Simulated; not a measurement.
GaRu$_{3}$C (anti-perovskite, Pm-3m), the unnamed program at the PBEsol level (PAW), all energies at zero smearing, with the estimated change up to a 700 eV cutoff added, with one set of potentials and settings (totals compare only within such a set). Cell of 5 atoms (1 Ga, 3 Ru, 1 C): -21439.264 eV.

```tsv
element	reference phase	E (eV/atom)
Ga	Cmce, 4 atoms in the cell	-3743.2073
Ru	P6_3/mmc, 2 atoms in the cell	-5816.5470
C	P6_3/mmc, 4 atoms in the cell	-246.6953
```

Formation energy per atom, worked out: (-21439.264 − 1×(-3743.2073) − 3×(-5816.5470) − 1×(-246.6953))/5 = 0.056 eV/atom (5 kJ per mol of atoms), at 0 K, without zero-point energy or fitted corrections.

The start of the workflow was typed in or built on a structure type; neither database checked (COD, Materials Project) lists it. Whether it is the stable phase at ambient conditions was not checked. Symmetry was held in the PBEsol relaxation; phonons show weakly imaginary modes. No spin polarisation was allowed. The references are the lowest solids computed at this level, not always the standard phases.

Potentials: the earlier of the program's two PAW sets. The files were generated under PBE; for other functionals the program regenerates the frozen cores, and for LDA and PBEsol the local potential too.
